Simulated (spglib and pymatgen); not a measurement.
```
CELL_PARAMETERS angstrom
      0.00000     3.04303     3.04303
      3.04303     0.00000     3.04303
      3.04303     3.04303     0.00000
ATOMIC_POSITIONS crystal
  Ce 0.50000 0.50000 0.50000
  As 0.00000 0.00000 0.00000
```

Q: Convert this structure to an XYZ file.

A: 
```xyz
2
Lattice="0.0000 3.0430 3.0430 3.0430 0.0000 3.0430 3.0430 3.0430 0.0000" Properties=species:S:1:pos:R:3 pbc="T T T"
Ce     3.0430     3.0430     3.0430
As     0.0000     0.0000     0.0000
```

Structure: Materials Project mp-2748, relaxed with DFT. Worked out with spglib and pymatgen to 0.01 Å.
